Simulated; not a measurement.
The cell whose phonons are given is a generated cell of MoS2: the first start was made by placing the elements on the sites of a structure type, and the end was not matched to a known phase here, so it may be hypothetical. Known forms of MoS2 include space group No. 160, 194.

Phonons of a relaxed structure of MoS₂ by density-functional perturbation theory (low response-accuracy setting, no LO–TO term) at Γ and zone-boundary points with q components 0 or ½ of the primitive reciprocal vectors. Method: PBEsol (plane waves to 420 eV, PAW, scalar-relativistic). Γ-centred k-mesh 14×14×14, Fermi–Dirac smearing 0.05 eV. The values are rounded to 5 cm⁻¹; in metals and narrow-gap cells they move by 10 % and more with mesh and smearing.

```yaml
crystal:
  lattice:
    - [-2.35993, 2.35993, 4.39882]
    - [2.35993, -2.35993, 4.39882]
    - [2.35993, 2.35993, -4.39882]
  atoms:
    - { symbol: Mo, position: [0.50000, 0.50000, 0.00000] }
    - { symbol: Mo, position: [0.25000, 0.75000, 0.50000] }
    - { symbol: S, position: [0.22323, 0.22323, 0.00000] }
    - { symbol: S, position: [0.97323, 0.47323, 0.50000] }
    - { symbol: S, position: [0.52677, 0.02677, 0.50000] }
    - { symbol: S, position: [0.77677, 0.77677, 0.00000] }
```

Space group I4₁/amd (No. 141), anatase type.

```tsv
q	wavenumbers (cm⁻¹; i marks imaginary)
Γ	0 (×3), 60 (×2), 80, 155 (×2), 180 (×2), 185, 285 (×3), 335 (×2), 350 (×2)
N (½, 0, 0)	25i, 90, 95, 105, 145, 155, 160, 165 (×2), 170, 210, 270, 275 (×2), 345 (×2), 400 (×2)
X (½, ½, 0)	100 (×2), 135 (×2), 145 (×2), 155 (×2), 190 (×2), 255 (×2), 260 (×2), 370 (×2), 435 (×2)
M (½, ½, ½)	95i (×2), 115 (×2), 130 (×2), 145 (×2), 150 (×2), 225 (×2), 280 (×2), 340 (×2), 345 (×2)
```

It is dynamically unstable: imaginary modes at N (½, 0, 0) (25i cm⁻¹), M (½, ½, ½) (95i cm⁻¹).

Following the mode at M (½, ½, ½) (one member of a degenerate set): The pattern moves Mo by 1.00, S by 0.48 (largest amplitude of each element, relative to the largest of all) and lowers the symmetry to Pmna (No. 53) in a cell of 12 atoms. On relaxation it does not go back: it reaches Pmna (No. 53), 0.04 eV/atom below the parent; volume +6.3 %.

```cif
data_Mo4S8
_chemical_formula_sum 'Mo4 S8'
_space_group_name_H-M_alt 'Pmna'
_space_group_IT_number 53
_space_group_name_Hall '-P 2ac 2'
_cell_length_a 4.70392
_cell_length_b 4.78884
_cell_length_c 9.24788
_cell_angle_alpha 90.000
_cell_angle_beta 90.000
_cell_angle_gamma 90.000
loop_
_atom_site_label
_atom_site_type_symbol
_atom_site_symmetry_multiplicity
_atom_site_Wyckoff_symbol
_atom_site_fract_x
_atom_site_fract_y
_atom_site_fract_z
_atom_site_occupancy
Mo1 Mo 4 h 0.00000 0.81769 0.13423 1
S1 S 4 h 0.00000 0.23134 0.60760 1
S2 S 4 h 0.00000 0.29267 0.11919 1
```

No spin polarisation in the result.
